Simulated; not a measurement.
Here is the system:

Ce:
```cif
data_Ce
_chemical_formula_sum 'Ce1'
_space_group_name_H-M_alt 'Pm-3m'
_space_group_IT_number 221
_space_group_name_Hall '-P 4 2 3'
_cell_length_a 2.92104
_cell_length_b 2.92104
_cell_length_c 2.92104
_cell_angle_alpha 90.000
_cell_angle_beta 90.000
_cell_angle_gamma 90.000
loop_
_atom_site_label
_atom_site_type_symbol
_atom_site_symmetry_multiplicity
_atom_site_Wyckoff_symbol
_atom_site_fract_x
_atom_site_fract_y
_atom_site_fract_z
_atom_site_occupancy
Ce1 Ce 1 a 0.00000 0.00000 0.00000 1
```

This is the PBE-relaxed structure.

Problem. All from DFT-PBE with PAW potentials, unless another level is named. Estimate the Poisson's ratio.

Solution. 0.17.

Problem. Next, the elastic constants (relaxed ions, GPa)?

Solution. C11 = 87.9, C12 = 30.5, C44 = 53.3.

The cell is a constructed one: a structure type filled with these elements; neither database checked (COD, Materials Project) lists it. It is not the phase usual at ambient conditions (space group No. 225). The cell was relaxed with PBE under the symmetry of its start. At this level the phase is dynamically unstable (imaginary phonons). The workflow began spin-polarised and lost its moments. The 4f shell is in the valence. No Hubbard U is applied. As this level gives no gap, shear constants depend on the k-mesh and smearing (Fermi–Dirac, 0.1 eV here). Scalar-relativistic: spin–orbit coupling is off unless named, which matters more the heavier the elements.

Potentials: the later of the program's two PAW sets.
